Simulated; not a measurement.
Here is the system:

Cs2MnTe2:
```
CELL_PARAMETERS angstrom
      0.00004    -8.02546     0.00000
     -7.15861     0.00000     0.00000
      3.57409     4.01179    -7.70532
ATOMIC_POSITIONS crystal
  Cs 0.52535 0.85545 0.71125
  Cs 0.81618 0.64591 0.29300
  Cs 0.18450 0.35544 0.71122
  Cs 0.47532 0.14589 0.29296
  Mn 0.00034 0.25068 0.00211
  Mn 0.00034 0.75067 0.00211
  Te 0.91867 0.09974 0.20056
  Te 0.28041 0.59975 0.20057
  Te 0.72028 0.40159 0.80363
  Te 0.08203 0.90161 0.80368
```
The run is spin-polarised; directions of the spins, atom by atom: 0 0 0 0 ↑ ↓ 0 0 0 0.

This is the r²SCAN-relaxed structure. Tensor components refer to the Cartesian frame of this cell.

### Question
All from DFT-r²SCAN with PAW potentials, unless another level is named. Predict the smallest direct gap on the standard path.

### Answer
2.74 eV.

### Question
Next, the electron effective mass?

### Answer
0.63, 1.3, 1.7 mₑ (principal values).

### Question
What about the band gap?

### Answer
2.56 eV (indirect).

### Question
And the formation energy from the elements (no fitted shifts)?

### Answer
-1.13 eV/atom.

### Question
Predict the conduction-band minimum.

### Answer
at Z (k = 0.000, 0.000, 0.500 in fractions of the reciprocal vectors).

Space group Ibam. The workflow started from a Materials Project entry (that database holds measured and hypothetical structures alike); the Crystallography Open Database files this formula in space group No. 72, but the cells were not matched. Whether it is the stable phase at ambient conditions was not checked. The cell was relaxed with r²SCAN under the symmetry of its start, as lowered by the spin order; its stability against distortions is not shown here. Magnetic state: antiferromagnetic, chosen from 3 collinear starts compared on coarse meshes (ties went to the first, and starts can fall back to one state), not a proven ground state. Other orbital occupations within this spin state were not tried. No Hubbard U is applied. The references are the lowest solids computed at this level, not always the standard phases. The manganese reference at this level is a Cmcm phase, not α-Mn. Spin–orbit coupling is left out wherever it is not named.

Potentials: the later of the program's two PAW sets.
